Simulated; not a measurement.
Input file for the program:

Input:
```yaml
crystal:
  lattice:
    - [2.2506245871, -8.4759433641, 0.0]
    - [2.2506245871, 8.4759433641, 0.0]
    - [0.0, 0.0, 7.2263591077]
  atoms:
    - { symbol: La, position: [0.8828780307, 0.1171219693, 0.75] }
    - { symbol: La, position: [0.1171219693, 0.8828780307, 0.25] }
    - { symbol: In, position: [0.5, 0.5, 0.0] }
    - { symbol: In, position: [0.5, 0.5, 0.5] }
    - { symbol: In, position: [0.0764942112, 0.9235057888, 0.75] }
    - { symbol: In, position: [0.9235057888, 0.0764942112, 0.25] }
    - { symbol: In, position: [0.6897966576, 0.3102033424, 0.9508377669] }
    - { symbol: In, position: [0.3102033424, 0.6897966576, 0.0491622331] }
    - { symbol: In, position: [0.3102033424, 0.6897966576, 0.4508377669] }
    - { symbol: In, position: [0.6897966576, 0.3102033424, 0.5491622331] }
    - { symbol: Ni, position: [0.226099014, 0.773900986, 0.75] }
    - { symbol: Ni, position: [0.773900986, 0.226099014, 0.25] }
kpoints:
  mp_grid: { grid: [10, 10, 6] }
hamiltonian:
  xc: r2scan
  pseudopotentials: { kind: paw }
scf:
  occupations: { method: gaussian, width: 0.1 }
relax:
  f_tol: 0.01
  max_steps: 60
  cell: { stress_tol: 0.008 }
output: { eigenvalues: true }
```

Output (shortened):

```
Pseudopotential: La, paw, valence charge 11
Pseudopotential: In, paw, valence charge 13
Pseudopotential: Ni, paw, valence charge 18
Functional definition: r2SCAN
Crystal: 12 atoms, lattice volume = 275.702 Å³
Basis set: ecut = 500 eV, 6993 PW (Γ), exchange–correlation on 256×256×216 points (64 copies of the dense FFT grid, shifted against one another)
Bands: 98, of which v1, the nominal top of the filled ones, is band 81 counted from 1 (80 counted from 0)
Symmetry: 8 space group operations
Space group: Cmcm (ITA 63), of the structure as read, at distance tolerance 6.5e-5 Å
k-points: 124 of 600
SCF 1 converged in 11 iterations: F = -69120.443872 eV  dr2 = 5.61e-8
relax step   1: F+E_penalty+E_count = -69120.44387170 eV  Δ(F+E_penalty+E_count) = +0.000e0 eV  max|allowed force component| = 2.477e-2 eV/Å  Δτ_max = 0.0000 Å  P = +0.017 GPa  Ω = 275.702 Å³  (11 SCF iters, dr2 threshold 1.00e-7 eV, accepted)
Crystal: 12 atoms, lattice volume = 275.860 Å³
Basis set: ecut = 500 eV, 7005 PW (Γ), exchange–correlation on 256×256×216 points (64 copies of the dense FFT grid, shifted against one another)
SCF 2 converged in 10 iterations: F = -69120.444520 eV  dr2 = 9.56e-9
relax step   2: F+E_penalty+E_count = -69120.44451997 eV  Δ(F+E_penalty+E_count) = -6.483e-4 eV  max|allowed force component| = 2.147e-2 eV/Å  Δτ_max = 0.0065 Å  P = +0.003 GPa  Ω = 275.860 Å³  energy of the carried Pulay correction = -3.655e-5 eV  (10 SCF …
Crystal: 12 atoms, lattice volume = 275.780 Å³
SCF 3 converged in 7 iterations: F = -69120.444665 eV  dr2 = 9.52e-9
relax step   3: F+E_penalty+E_count = -69120.44466476 eV  Δ(F+E_penalty+E_count) = -1.448e-4 eV  max|allowed force component| = 8.399e-3 eV/Å  Δτ_max = 0.0017 Å  P = +0.013 GPa  Ω = 275.780 Å³  energy of the carried Pulay correction = -1.806e-5 eV  (7 SCF …
Crystal: 12 atoms, lattice volume = 275.798 Å³
SCF 4 converged in 9 iterations: F = -69120.444694 eV  dr2 = 5.40e-11
relax step   4: F+E_penalty+E_count = -69120.44469428 eV  Δ(F+E_penalty+E_count) = -2.952e-5 eV  max|allowed force component| = 2.403e-3 eV/Å  Δτ_max = 0.0014 Å  P = +0.000 GPa  Ω = 275.798 Å³  energy of the carried Pulay correction = -2.223e-5 eV  (9 SCF …
Crystal: 12 atoms, lattice volume = 275.798 Å³
SCF 5 converged in 8 iterations: F = -69120.444723 eV  dr2 = 5.14e-13
relax step   5: F+E_penalty+E_count = -69120.44472344 eV  Δ(F+E_penalty+E_count) = -2.916e-5 eV  max|allowed force component| = 2.409e-3 eV/Å  Δτ_max = 0.0000 Å  P = +0.000 GPa  Ω = 275.798 Å³  stress off target by 7.96e-4 GPa  SCF on the basis re-selected at …
SCF converged after 8 iterations
Free energy (F): -69120.444723 eV
Harris-Foulkes:  -69120.444723 eV  (|F-HF|=4.37e-11)
Internal energy: -69120.422230 eV  (E = F + TS)
E sigma→0 (E₀):  -69120.433477 eV
Entropy (-TS):   -0.022493 eV (-1.874 meV/atom)
Fermi energy:    12.409861 eV
--- Per-component energies (eV) ---
  E_band       = -913.076605
  E_kinetic    = 2899.304790
  E_local      = -20334.957338  (includes V_loc(G=0)·N_el)
  E_nonlocal   = 4413.002863
  E_hartree    = 8595.231311
  E_xc         = -2034.333279
  E_vxc        = -1417.009156  (∫ρ·V_xc dr)
  E_paw        = -47642.020151  (= ΣΔE_a)
  E_vpaw       = -3758.408930  (= ΣTr[D̂ρ^β])
  E_aug_tail   = 0.000539  (compensation charges beyond the density's cutoff)
  E_vtau       = 94.528087  (kinetic-family band-sum trace: ∫τ·v_τ [+ j·A + Jᵃ·Aᵃ] dr)
  E_ewald      = -15023.912220
  E_core_change = 7.261254  (= ΣΔE_core)
  E_smearing   = -0.022493  (= −TS)
  E_closure    = 0.000000  (closes the sum)
  Σ components = -69120.444723   (vs F -69120.444723, Δ=0.00e0)
--- Forces (eV/Å), atoms counted from 1 ---
  atom   1  La     0.00000000     0.00240906     0.00000000
  atom   2  La     0.00000000    -0.00240906     0.00000000
  atom   3  In     0.00000000     0.00000000     0.00000000
  atom   4  In     0.00000000     0.00000000     0.00000000
  atom   5  In     0.00000000     0.00148845     0.00000000
  atom   6  In     0.00000000    -0.00148845     0.00000000
  atom   7  In     0.00000000    -0.00213580     0.00218256
  atom   8  In     0.00000000     0.00213580    -0.00218256
  atom   9  In     0.00000000     0.00213580     0.00218256
  atom  10  In     0.00000000    -0.00213580    -0.00218256
  atom  11  Ni     0.00000000    -0.00187953     0.00000000
  atom  12  Ni     0.00000000     0.00187953     0.00000000
  max |Σ_I F_I| component: 4.34e-18 eV/Å
--- Stress (GPa, compression-positive) ---
        0.000796       0.000000       0.000000
        0.000000      -0.000541       0.000000
        0.000000       0.000000       0.000340
  P = ⅓ Tr σ = 0.0002 GPa (0.002 kbar)
--- Band table (eV; the first three rows and the last of 124) ---
  k-point 0: bands = ["-94.1684", "-94.1684", "-53.1497", "-53.1496", "-53.1103", "-53.1102", "-53.0604", "-53.0604", "-21.7342", "-21.7328", "-5.1848", "-5.1550", "-5.1453", "-5.1136", "-4.9823", "-4.9721", "-3.0486", "-3.0008", "-2.9687", "-2.9462", …
  k-point 1: bands = ["-94.1684", "-94.1684", "-53.1497", "-53.1496", "-53.1103", "-53.1102", "-53.0604", "-53.0604", "-21.7341", "-21.7329", "-5.1855", "-5.1608", "-5.1417", "-5.1153", "-4.9814", "-4.9726", "-3.0412", "-2.9936", "-2.9598", "-2.9371", …
  k-point 2: bands = ["-94.1684", "-94.1684", "-53.1497", "-53.1496", "-53.1102", "-53.1102", "-53.0604", "-53.0604", "-21.7338", "-21.7331", "-5.1856", "-5.1719", "-5.1350", "-5.1202", "-4.9792", "-4.9741", "-3.0197", "-2.9731", "-2.9414", "-2.9363", …
  k-point 123: bands = ["-94.1684", "-94.1684", "-53.1497", "-53.1497", "-53.1102", "-53.1102", "-53.0604", "-53.0604", "-21.7335", "-21.7335", "-5.1880", "-5.1880", "-5.1218", "-5.1218", "-4.9766", "-4.9766", "-3.0108", "-3.0108", "-2.9252", "-2.9252", …
--- Relaxed structure (4 steps of the walk, 4 accepted, 1 SCFs on fresh bases) ---
  F+E_penalty+E_count = -69120.44472344 eV   max|allowed force component| = 2.409e-3 eV/Å   (the final SCF, on the basis selected at the relaxed cell)
  cell:  # Å, volume = 275.7984 Å³
    - [2.2481055253079822, -8.4625958570576, 0.0]
    - [2.2481055253079822, 8.4625958570576, 0.0]
    - [0.0, 0.0, 7.248389559494257]
  atoms:
    - { symbol: La, position: [0.8825608861841889, 0.11743911381581101, 0.7500000000000001] }
    - { symbol: La, position: [0.11743911381581101, 0.8825608861841889, 0.25000000000000006] }
    - { symbol: In, position: [0.5, 0.5, 0.0] }
    - { symbol: In, position: [0.5, 0.5, 0.5000000000000001] }
    - { symbol: In, position: [0.07671213176434116, 0.9232878682356589, 0.7500000000000001] }
    - { symbol: In, position: [0.9232878682356589, 0.07671213176434116, 0.25000000000000006] }
    - { symbol: In, position: [0.6898015718362414, 0.3101984281637587, 0.9503686915280519] }
    - { symbol: In, position: [0.3101984281637587, 0.6898015718362414, 0.049631308471948375] }
    - { symbol: In, position: [0.3101984281637587, 0.6898015718362414, 0.45036869152805165] }
    - { symbol: In, position: [0.6898015718362414, 0.3101984281637587, 0.5496313084719485] }
    - { symbol: Ni, position: [0.2265820986622437, 0.7734179013377562, 0.7500000000000001] }
    - { symbol: Ni, position: [0.7734179013377562, 0.2265820986622437, 0.25000000000000006] }
```

Cost: very roughly 40 core-minutes on shared cores.

The workflow started from a Materials Project entry (that database holds measured and hypothetical structures alike); the Crystallography Open Database files this formula in space group No. 63, but the cells were not matched. Its standing as an ambient phase is unchecked. The cell was relaxed with r²SCAN under the symmetry of its start; whether a distortion lowers the energy is not shown. The run is not spin-polarised. Spin–orbit coupling is left out wherever it is not named.

Potentials: the later of the program's two PAW sets.

The program is a plane-wave DFT code.
